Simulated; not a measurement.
# ThP, relaxed from a CuPt-type start to space group Fm-3m (read at 0.02 Å)

Computed with an electronic-structure code (plane waves, PAW, 420 eV cutoff): PBEsol, scalar-relativistic, no spin polarisation, Γ-centred 10×10×10 mesh, 0.05 eV Gaussian smearing; PAW files: the program's generated set soft_2.

```
Th P
1.0
     2.04984    1.18347    3.35291
    -2.04984    1.18347    3.35291
     0.00000   -2.36695    3.35291
Th P
1 1
Direct
  0.50000 0.50000 0.50000
  0.00000 0.00000 0.00000
```

The start was a prototype's sites filled with these elements; the Crystallography Open Database holds the compound in this structure.

Path: Γ–T–H2 | H0–L–Γ–S0 | S2–F–Γ, with Γ = (0.000, 0.000, 0.000), T = (0.500, 0.500, 0.500), H2 = (0.750, 0.250, 0.500), H0 = (0.500, -0.250, 0.250), L = (0.500, 0.000, 0.000), S0 = (0.375, -0.375, 0.000), S2 = (0.625, 0.000, 0.375), F = (0.500, 0.000, 0.500) in reciprocal vectors of the calculation's cell.

Problem. Is it a metal or an insulator, and if it has a gap, where are the band edges on this path?

Solution. A metal: bands cross the Fermi level.

Bands as a text map, energy in eV from the Fermi level (dashes), each leg drawn with the same width:
```
  3.57 |  *  **                  *       * ** ********* **  *  
  3.21 | * **                     ** *    **              ** * 
  2.86 |************      *************************************
  2.50 |    ***********************        ****************    
  2.14 |   ***   ************     ***     *  ************* *   
  1.79 |  *      ***      ***       **   * ** *******   *****  
  1.43 |**   *****           *****   **********            ****
  1.07 |*   *  ** *        ****** *    *  * **                *
  0.71 |   *  *  ************    * *     * **               *  
  0.36 | ** **                    * **   ***                 * 
  0.00 |****-----------------------********---*--------------**
 -0.36 |                                                       
 -0.71 |                                       ***          *  
 -1.07 |                                          *        *   
 -1.43 |                                           ****** *    
 -1.79 |**                            ****        ****** ******
 -2.14 |  *          ****            *   ***  *****  ****    * 
 -2.50 |  **       **    **         *    *  ** **  **          
 -2.86 |    *     **      **       **     *   *   *            
 -3.21 |   * *   **         **   **        *** ***       *  *  
 -3.57 |      ***    ****    ****  *      *   *                
 -3.93 |    *       *    **                               **   
 -4.29 |           *       *      *        * *                 
 -4.64 |     *    *         *               *                  
 -5.00 |      *  *           *   *                             
 -5.36 |       **             ***                              
 -5.71 |                                                       
 -6.07 |                                                       
        Γ      T      HH       L       Γ       SS      F      Γ
```

The calculation's cell holds 17 valence electrons, an odd number. Without magnetic order each band takes two, so one stays part-filled and the crystal must be a metal. (Only strong correlation, outside this picture, could make a Mott insulator of it.) A formal count (Th⁴⁺, P³⁻) leaves 1 electron a formula unit beyond the anions' closed shells. It goes into the bands above the anion p states, which fits the metal found.

Scalar-relativistic only: spin–orbit splittings of the heavy atoms' levels are missing. Spin polarisation wasn't tried.

Cost: a run of the PBEsol single point behind this (2 atoms in its input) took 5.3 s of wall time on 4 threads of Arm Neoverse V1. Command: `dft run input.yaml --threads 4 --pin off --max-ram 4096MiB --backend cpu --events-out ev --progress --plain --runs-dir out`. The host was shared, so the time is rough. The program was a development build.
